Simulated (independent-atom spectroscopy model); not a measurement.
# X-ray reflectivity of PbS / GaN

Model calculation of the specular X-ray reflectivity by Parratt recursion with Névot-Croce roughness and Henke factors; no beam divergence or background; θ is the grazing angle of incidence, not 2θ. Photon energy 8047.8 eV; layers from the top.

| layer | density (g/cm³) | thickness (nm) | roughness of its top (nm) |
| --- | --- | --- | --- |
| PbS | 7.37 | 7.13 | 0.71 |
| GaN | 6.15 | substrate | 0.65 |

(θ (°), log₁₀ R): (0.100, -0.03), (0.150, -0.04), (0.200, -0.06), (0.250, -0.09), (0.300, -0.14), (0.350, -0.57), (0.400, -0.99), (0.450, -1.27), (0.500, -1.53), (0.550, -1.78), (0.600, -2.04), (0.650, -2.30), (0.700, -2.54), (0.750, -2.74), (0.800, -2.90), (0.850, -3.02), (0.900, -3.11), (0.950, -3.20), (1.000, -3.30), (1.050, -3.42), (1.100, -3.56), (1.150, -3.72), (1.200, -3.90), (1.250, -4.08), (1.300, -4.26), (1.350, -4.41), (1.400, -4.52), (1.450, -4.60), (1.500, -4.67), (1.550, -4.74), (1.600, -4.83), (1.650, -4.94), (1.700, -5.08), (1.750, -5.24), (1.800, -5.42), (1.850, -5.61), (1.900, -5.80), (1.950, -5.97), (2.000, -6.09), (2.050, -6.17), (2.100, -6.23), (2.150, -6.30), (2.200, -6.39), (2.250, -6.51), (2.300, -6.65), (2.350, -6.82), (2.400, -7.02), (2.450, -7.24), (2.500, -7.47), (2.550, -7.67), (2.600, -7.82), (2.650, -7.91), (2.700, -7.97), (2.750, -8.04), (2.800, -8.13), (2.850, -8.25), (2.900, -8.40), (2.950, -8.58), (3.000, -8.81)

The reflectivity stays below one half from 0.35° on. Away from its ends the grid shows no minima deeper than 0.02 in log₁₀ R, and log₁₀ R is -8.8 at 3°.
